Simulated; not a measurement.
**ZrHg: all-electron results**

```
CELL_PARAMETERS angstrom
3.14801 0.00000 0.00000
0.00000 3.14801 0.00000
0.00000 0.00000 4.28170
ATOMIC_POSITIONS crystal
Zr 0.50000 0.50000 0.50000
Hg 0.00000 0.00000 0.00000
```

Atoms are numbered in the order listed.

Conventional cell: a = 3.148 Å, b = 3.148 Å, c = 4.282 Å, α = 90.00°, β = 90.00°, γ = 90.00°. Around Zr (atom 1) lie 8 Hg at 3.09 Å and 4 Zr at 3.15 Å. Hg (atom 2) is surrounded by 8 Zr at 3.09 Å and 4 Hg at 3.15 Å.

The cell is the one relaxed in the Materials Project (mp-2510), not relaxed further here; entries there can be hypothetical.

Spin–orbit coupling is left out, though it moves levels of the heavy atoms by tenths of an eV or more.

Levels of theory: DFT, PBEsol, all-electron LAPW, scalar-relativistic; DFT, PBEsol, PAW with the program's default frozen-core files, scalar-relativistic.

For LAPW: a Γ-centred 12×12×9 k mesh, Fermi–Dirac smearing of 0.03 eV, basis error target 0.5 meV/atom, no spin polarisation. PAW takes a cutoff of 420 eV at this cell (files made with PBE, cores remade for this functional). The runs share mesh, smearing and spin set-up. Values come from LAPW unless marked.

| Property | Result |
| --- | --- |
| Pressure at this cell | -3.82 GPa |
| Bader charges (from the PAW run) | Zr1 +1.07, Hg2 -1.07 e |
| Löwdin charges (with 0.53 e of the cell spilling out of the atomic basis, so their sizes and signs hang on that basis) | Zr1 -0.38, Hg2 0.91 e |
| Volume per atom | 21.22 Å³ |

Task: Predict this quantity. Band gap.

Result: none: bands cross the Fermi level, a metal.

Task: Stress xx, yy, zz (compression positive): what does the calculation give?

Result: -3.67, -3.67, -4.12 GPa.

Task: Density of states at the Fermi level (0.2 eV bin): what does the calculation give?

Result: 2.04 states/eV per cell.

Cost: of two timed runs behind this (inputs of 2 atoms), the shorter took 14 s of wall time and the longer 55 s, on one thread (processor not recorded). The program was a development build.
